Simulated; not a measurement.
Input file for the program:

Input:
```yaml
crystal:
  lattice:
    - [4.4856761018, 0.0, 0.0]
    - [-2.2428380509, 3.8847094573, 0.0]
    - [0.0, 0.0, 7.3390798984]
  atoms:
    - { symbol: Ag, position: [0.3333333333, 0.6666666667, 0.0026178558] }
    - { symbol: Ag, position: [0.6666666667, 0.3333333333, 0.5026178558] }
    - { symbol: I, position: [0.3333333333, 0.6666666667, 0.3772821442] }
    - { symbol: I, position: [0.6666666667, 0.3333333333, 0.8772821442] }
kpoints:
  mp_grid: { grid: [7, 7, 4] }
  band_path:
    path:
      - [[0.0, 0.0, 0.0], [0.5, 0.0, 0.0], [0.3333333333, 0.3333333333, 0.0], [0.0, 0.0, 0.0], [0.0, 0.0, 0.5], [0.5, 0.0, 0.5], [0.3333333333, 0.3333333333, 0.5], [0.0, 0.0, 0.5]]  # Γ-M-K-Γ-A-L-H-A
      - [[0.5, 0.0, 0.5], [0.5, 0.0, 0.0]]  # L-M
      - [[0.3333333333, 0.3333333333, 0.5], [0.3333333333, 0.3333333333, 0.0]]  # H-K
      - [VBM, CBM]
    npoints: 12
basis: { xc_grid: 2 }
hamiltonian:
  xc: lda
  pseudopotentials: { paw: { folder: ./paw }, kind: paw }
scf:
  n_extra_bands: 8
  convergence: { dr2_threshold: 0.0000000001 }
  occupations: { method: fixed }
checkpoint: { write: static.run }
output:
  forces: true
  stress: true
  eigenvalues: true
  cutoff_correction: 700 eV
  dos:
    e_range: [-15.0, 12.0]
    de: 0.05
    nscf_kmesh: { grid: [11, 11, 6] }
    projected: { site_lists: { cell: [Ag, I] } }
```

Output (shortened):

```
Pseudopotential: Ag, paw, valence charge 19
Pseudopotential: I, paw, valence charge 17
Functional definition: SPW92
Crystal: 4 atoms, lattice volume = 127.887 Å³
Basis set: ecut = 420 eV, 2539 PW (Γ), exchange–correlation on 60×60×100 points (8 copies of the dense FFT grid, shifted against one another)
Bands: 44, of which v1, the nominal top of the filled ones, is band 36 counted from 1 (35 counted from 0)
Symmetry: 12 space group operations
Space group: P63mc (ITA 186), of the structure as read, at distance tolerance 5.0e-5 Å
k-points: 24 of 196 (time reversal used)
SCF iter   1: F=—  HF=-29630.234052 eV  |F-HF|=—  |Δ(HF+E_count)|=         —  Δρ=4.36e-2  dr2=4.01e0  ethr=3.10e-3  ⟨swp⟩=5.1  Hψ=3486  notcnv=0  defer=135
preconditioner: auto → Resta (q_TF=auto, 2.479 Å⁻¹)
SCF iter   2: F=—  HF=-29628.974042 eV  |F-HF|=—  |Δ(HF+E_count)|=    1.26e0  Δρ=1.42e-2  dr2=4.03e-1  ethr=3.10e-3  ⟨swp⟩=3.4  Hψ=1977  notcnv=0  defer=139
SCF iter   3: F=—  HF=-29628.874538 eV  |F-HF|=—  |Δ(HF+E_count)|=   9.95e-2  Δρ=4.46e-3  dr2=4.17e-2  ethr=5.60e-4  ⟨swp⟩=2.8  Hψ=1754  notcnv=0  defer=144
SCF iter   4: F=—  HF=-29628.874090 eV  |F-HF|=—  |Δ(HF+E_count)|=   4.48e-4  Δρ=1.59e-3  dr2=3.33e-3  ethr=5.79e-5  ⟨swp⟩=3.0  Hψ=1515  notcnv=0  defer=144
SCF iter   5: F=—  HF=-29628.874776 eV  |F-HF|=—  |Δ(HF+E_count)|=   6.87e-4  Δρ=4.34e-4  dr2=4.65e-4  ethr=4.63e-6  ⟨swp⟩=2.0  Hψ=1469  notcnv=0  defer=144
SCF iter   6: F=—  HF=-29628.874726 eV  |F-HF|=—  |Δ(HF+E_count)|=   5.00e-5  Δρ=1.48e-4  dr2=6.39e-5  ethr=6.46e-7  ⟨swp⟩=2.0  Hψ=1421  notcnv=0  defer=144
SCF iter   7: F=—  HF=-29628.874758 eV  |F-HF|=—  |Δ(HF+E_count)|=   3.20e-5  Δρ=3.03e-5  dr2=1.38e-6  ethr=8.87e-8  ⟨swp⟩=2.0  Hψ=1387  notcnv=0  defer=144
SCF iter   8: F=—  HF=-29628.874777 eV  |F-HF|=—  |Δ(HF+E_count)|=   1.82e-5  Δρ=7.11e-6  dr2=8.54e-8  ethr=1.92e-9  ⟨swp⟩=2.0  Hψ=1690  notcnv=0  defer=144
SCF iter  11: F=-29628.874777 eV  HF=-29628.874777 eV  |F-HF|=5.82e-11  |Δ(HF+E_count)|=  1.31e-10  Δρ=2.40e-7  dr2=7.76e-11  ethr=1.00e-12  ⟨swp⟩=15.1  Hψ=6268  notcnv=0
SCF 1 converged in 11 iterations: F = -29628.874777 eV  dr2 = 7.76e-11
NSCF: frozen V_eff on 28 k-points
NSCF: frozen V_eff on 28 k-points
NSCF: frozen V_eff on 2 k-points
NSCF: frozen V_eff on 3 k-points
NSCF: frozen V_eff on 3 k-points
NSCF: frozen V_eff on 3 k-points
NSCF: frozen V_eff on 3 k-points
NSCF: frozen V_eff on 3 k-points
NSCF: frozen V_eff on 124 k-points
NSCF: frozen V_eff on 64 k-points
SCF converged after 11 iterations
Free energy (F): -29628.874777 eV
Harris-Foulkes:  -29628.874777 eV  (|F-HF|=5.82e-11)
Internal energy: -29628.874777 eV  (E = F + TS)
E sigma→0 (E₀):  -29628.874777 eV
Estimated correction to a cutoff of 700 eV: -0.007830 eV
Fermi energy:    7.566883 eV
--- Per-component energies (eV) ---
  E_band       = -1525.076766
  E_kinetic    = 1258.464972
  E_local      = -10897.602732  (includes V_loc(G=0)·N_el)
  E_nonlocal   = 323.134039
  E_hartree    = 5043.133092
  E_xc         = -529.440150
  E_vxc        = -622.609729  (∫ρ·V_xc dr)
  E_paw        = -16905.379541  (= ΣΔE_a)
  E_vpaw       = -1672.724617  (= ΣTr[D̂ρ^β])
  E_aug_tail   = -0.004128  (compensation charges beyond the density's cutoff)
  E_ewald      = -7924.192326
  E_core_change = 3.011997  (= ΣΔE_core)
  E_smearing   =  0.000000  (= −TS)
  E_closure    =  0.000000  (closes the sum)
  Σ components = -29628.874777   (vs F -29628.874777, Δ=0.00e0)
  [band-id]    e_kinetic+e_local+e_nonlocal+2·e_hartree+e_vxc+e_vpaw+e_augmentation_tail = -1525.076009   (vs E_band -1525.076766, Δ=7.57e-4)
--- Forces (eV/Å), atoms counted from 1 ---
  atom   1  Ag     0.00000000     0.00000000     0.00042496
  atom   2  Ag     0.00000000     0.00000000     0.00042496
  atom   3  I      0.00000000     0.00000000    -0.00042530
  atom   4  I      0.00000000     0.00000000    -0.00042530
  max |Σ_I F_I| component: 6.86e-7 eV/Å
--- Stress (GPa, compression-positive) ---
        0.001963       0.000000       0.000000
        0.000000       0.001963       0.000000
        0.000000       0.000000       0.004148
  P = ⅓ Tr σ = 0.0027 GPa (0.027 kbar)
--- Band table (eV; the first three rows and the last of 24) ---
  k-point 0: bands = ["-83.1754", "-83.1754", "-46.7436", "-46.7434", "-46.7430", "-46.7430", "-46.7429", "-46.7429", "-37.4427", "-37.4422", "-37.4412", "-37.4412", "-37.4411", "-37.4411", "-37.4363", "-37.4363", "-37.4361", "-37.4361", "-5.7454", "-5.3902", …
  k-point 1: bands = ["-83.1754", "-83.1754", "-46.7436", "-46.7434", "-46.7430", "-46.7430", "-46.7429", "-46.7429", "-37.4426", "-37.4423", "-37.4411", "-37.4411", "-37.4411", "-37.4411", "-37.4363", "-37.4363", "-37.4361", "-37.4361", "-5.6958", "-5.4448", …
  k-point 2: bands = ["-83.1754", "-83.1754", "-46.7435", "-46.7435", "-46.7429", "-46.7429", "-46.7429", "-46.7429", "-37.4424", "-37.4424", "-37.4411", "-37.4411", "-37.4411", "-37.4411", "-37.4362", "-37.4362", "-37.4362", "-37.4362", "-5.5728", "-5.5728", …
  k-point 23: bands = ["-83.1754", "-83.1754", "-46.7435", "-46.7435", "-46.7431", "-46.7431", "-46.7430", "-46.7430", "-37.4424", "-37.4424", "-37.4414", "-37.4414", "-37.4412", "-37.4412", "-37.4362", "-37.4362", "-37.4361", "-37.4361", "-5.3102", …
```

Cost: roughly 110 core-seconds on shared cores.

Space group P6_3mc (wurtzite). Symmetry was held in the LDA relaxation; phonons on a q-mesh show no instability. The run is not spin-polarised. Scalar-relativistic: spin–orbit coupling is off unless named, which matters more the heavier the elements.

Potentials: the earlier of the program's two PAW sets. The files were generated under PBE; for other functionals the program regenerates the frozen cores, and for LDA and PBEsol the local potential too.

The program is a plane-wave DFT code.
